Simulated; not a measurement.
Data:

TeMo:
Space group Fm-3m (No. 225); a = b = c = 5.489 Å, α = β = γ = 90.00°

```
atom  site  symmetry       x       y       z
----  ----  --------  ------  ------  ------
Mo      4a      m-3m  0.0000  0.0000  0.0000
Te      4b      m-3m  0.5000  0.5000  0.5000
```
(The calculation used a cell of 2 atoms; values per cell refer to that cell.)

This is the PBEsol-relaxed structure.

Q: All from PBEsol in a plane-wave PAW code, unless another level is named. Estimate the bulk modulus (Birch–Murnaghan fit).

A: 1290 kbar.

Q: Next, the elastic constants (relaxed ions, GPa)?

A: C11 = 304, C12 = 41.3, C44 = -62.9.

Q: Give the highest zone-centre frequency.

A: 125 cm⁻¹.

The start of the workflow was typed in or built on a structure type; neither database checked (COD, Materials Project) lists it. Its standing as an ambient phase is unchecked. The cell was relaxed with PBEsol under the symmetry of its start. At this level the phase is mechanically unstable. The run is not spin-polarised. Its formation energy is positive at this level, so the cell may be metastable or incomplete. As this level gives no gap, shear constants depend on the k-mesh and smearing (Fermi–Dirac, 0.1 eV here). As this level gives no gap, phonon frequencies hold no LO–TO term and depend on the k-mesh and smearing (Fermi–Dirac, 0.1 eV here). On the denser mesh and wider smearing of the elastic run this cell carries a stress of 0.6 GPa. Spin–orbit coupling is left out wherever it is not named.

Potentials: the earlier of the program's two PAW sets. The files were generated under PBE; for other functionals the program regenerates the frozen cores, and for LDA and PBEsol the local potential too.
